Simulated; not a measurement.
# Computed properties of ZrCl4

ZrCl4:
```
ZrCl4
1.0
    6.36513     0.00000     0.00000
    0.00000     7.47734     0.00000
   -2.03304     0.00000     5.93931
Zr Cl
2 8
Direct
  0.00000   0.83034   0.75000
  0.00000   0.16966   0.25000
  0.74434   0.36641   0.01899
  0.25566   0.63359   0.98101
  0.25566   0.36641   0.48101
  0.74434   0.63359   0.51899
  0.22691   0.89381   0.49942
  0.77309   0.10619   0.50058
  0.77309   0.89381   0.00058
  0.22691   0.10619   0.99942
```

Space group P2/c (No. 13); conventional cell a = 6.3651 Å, b = 7.4773 Å, c = 6.2776 Å, α = γ = 90.00°, β = 108.90°.

Method: DFT-r²SCAN+D4 with PAW potentials. Geometry: relaxed at this level of theory. Other levels are named where they apply.

Cell and energy:

* **Volume per atom**: 28.27 Å³
* **Density**: 2.74 g/cm³
* **Formation energy from the elements (no fitted shifts)**: -2.03 eV/atom

Electronic structure:

Band gap: 4.06 eV (smallest direct gap 4.09 eV)
Valence-band maximum: at Γ
Conduction-band minimum: at C2 (k = 0.500, 0.500, 0.000 in fractions of the reciprocal vectors)
Electron effective mass: 3.0, 4.6, 29 mₑ (principal values)
Electron effective mass with spin–orbit coupling: 3.1, 4.7, 29 mₑ (principal values)
Hole effective mass: 2.9 along x, 1.3 along y, 2.6 along z (mₑ)
Hole effective mass with spin–orbit coupling: 1.3, 1.4, 28 mₑ (principal values)
HSE06 gap on the r²SCAN+D4 cell: 4.93 eV
Gap with spin–orbit coupling: 4.05 eV

Dielectric response:

- Electronic dielectric constant ε∞ (DFPT) = 2.96 (xx), 3.12 (yy), 3.36 (zz)
- Static dielectric constant ε0 (ions relaxed, cell fixed) = 3.99 (xx), 4.63 (yy), 8.64 (zz)
- Born charges (a third of the trace) = Zr +4.02, Cl -1.10 to -0.91 e

Phonons:

* **Highest zone-centre frequency (without LO–TO term)**: 406 cm⁻¹
* **Zone-centre stability**: no imaginary mode at Γ

Charges:

* **Bader charges**: Zr +2.41, Cl -0.65 to -0.55 e

The first step of the workflow began from a Materials Project structure, measured or hypothetical; the Crystallography Open Database files this formula in space group No. 13, but the cells were not matched. Whether it is the stable phase at ambient conditions was not checked. Symmetry was held in the r²SCAN+D4 relaxation. The run is not spin-polarised. The references are the lowest solids computed at this level, not always the standard phases (solids in place of the gases). Spin–orbit coupling is left out wherever it is not named.

Potentials: the earlier of the program's two PAW sets. The files were generated under PBE; for other functionals the program regenerates the frozen cores, and for LDA and PBEsol the local potential too.
